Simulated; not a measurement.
Values for one crystal, relaxed and computed with PBEsol in a plane-wave PAW code; other levels are named.

| Property | Value |
|---|---|
| Volume per atom | 8.36 Å³ |
| Electronic character | metallic (no gap) |
| Zone-centre stability | no imaginary mode at Γ |
| Highest zone-centre frequency | 1105 cm⁻¹ |
| Formation energy from the elements (no fitted shifts) | -0.13 eV/atom |
| Pressure derivative B′ | 4.6 |
| Young's modulus | 675 GPa |

### Question
Which of these materials gives this?
A) SrMoO3, cubic perovskite
B) Mn3RhN, anti-perovskite
C) MoN2, P4/mbm (Mo on 2a, N on 4h)
D) GaN, P-6m2 (Ga on 1a, N on 1f)

### Answer
C, MoN2, P4/mbm (Mo on 2a, N on 4h)

The workflow started from a Materials Project entry (that database holds measured and hypothetical structures alike); the Crystallography Open Database copy checked does not list it. Whether it is the stable phase at ambient conditions was not checked. The PBEsol relaxation kept the symmetry of its start. No spin polarisation was allowed. As this level gives no gap, phonon frequencies hold no LO–TO term and depend on the k-mesh and smearing (Fermi–Dirac, 0.1 eV here). On the denser mesh and wider smearing of the elastic run this cell carries a stress of 0.4 GPa. The references are the lowest solids computed at this level, not always the standard phases (solids in place of the gases). Spin–orbit coupling is left out wherever it is not named.

Potentials: the later of the program's two PAW sets.
